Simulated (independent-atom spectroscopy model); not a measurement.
## NbPRh: ion backscattering

Material: NbPRh, density 8.783 g/cm³ (from a DFT-relaxed cell). Simulated ion backscattering from a thin film (Rutherford cross sections with L'Ecuyer screening, mean atomic weights, no energy loss or resonances); ideal resolution, and atoms about as light as the ion give no peak.

Input settings:

```yaml
task: "rbs"
elements: ["Nb", "P", "Rh"]
counts: [1, 1, 1]
density: 8.783   # g/cm^3
ion: "He"
ion_energy: 2.3   # MeV
scattering_angle: 160   # deg
```

Conditions: 2.3 MeV ⁴He ions, scattering angle 160°.

```
energy (keV)  assignment  relative intensity  kinematic factor  cross section (b/sr)
        1389           P                10.9            0.6040                 0.227
        1946          Nb                83.0            0.8460                  1.73
        1978          Rh               100.0            0.8599                  2.09
```

Problem. How do the shares of the listed intensity compare with the atomic fractions?

Solution. Rh: 51.6 % of the intensity, 33.3 % of the atoms; Nb: 42.8 % of the intensity, 33.3 % of the atoms; P: 5.6 % of the intensity, 33.3 % of the atoms. The Rutherford cross section grows roughly as Z².
